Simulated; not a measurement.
**Cu3Pd: stiffness from a series of strains**

```
CELL_PARAMETERS angstrom
3.69700 0.00000 0.00000
0.00000 3.69700 0.00000
0.00000 0.00000 3.65900
ATOMIC_POSITIONS crystal
Cu 0.00000 0.50000 0.50000
Cu 0.50000 0.00000 0.50000
Cu 0.50000 0.50000 0.00000
Pd 0.00000 0.00000 0.00000
```

Atoms are numbered in the order listed.

The geometry is COD entry 1525112, unchecked; take it as a test cell.

Spin polarisation is left out, and whether a magnetic state lies lower isn't shown here.

The calculation used an electronic-structure code, DFT, PBEsol, all-electron LAPW, scalar-relativistic.

Numerical set-up: a Γ-centred 11×11×11 k mesh, Fermi–Dirac smearing of 0.05 eV, basis error target 1 meV/atom, no spin polarisation.

The strain is applied along the Cartesian axes of the cell as listed (the other components stay zero). Fractional coordinates are held (clamped ions).

σ is the change of stress from the unstrained cell, whose pressure is -4.02 GPa (positive in compression); in σ tension is positive, so slopes are stress–strain coefficients at that pressure. In a metal the k mesh adds noise.

Only quantities that a quadratic follows smoothly over the whole series are listed; rougher ones are left out.

```csv
εzz,σzz (GPa),σxx (GPa)
-0.0200,-4.11,-3.00
0.0000,0.00,0.00
0.0100,1.90,1.33
0.0200,3.71,2.55
```

(1) Fit the series and read off the stiffness at zero strain.

(2) One run, at εzz = -0.0100, is withheld. Predict its row.

## Answers

(1) Least-squares fits y = p0 + p1 x + p2 x² to the rows give σzz (GPa): p1 = 195, p2 = -500; σxx (GPa): p1 = 139, p2 = -560. So C33 = 195 GPa and C13 = 139 GPa, for these axes.

(2) The fits give -2.01, -1.44; the run gave -2.01, -1.44.

Timing: 5 timed runs behind this (inputs of 4 atoms) took 83 s to 2.4 min of wall time each (median 88 s), on one thread of Intel Xeon 6975P-C (Granite Rapids) or Intel Xeon Platinum 8488C (Sapphire Rapids). Launch command: `dft run input.yaml --threads 1 --pin off --max-ram 4096MiB --backend cpu --events-out ev --progress --plain --runs-dir out`. The hosts were shared with other jobs. The program was a development build.
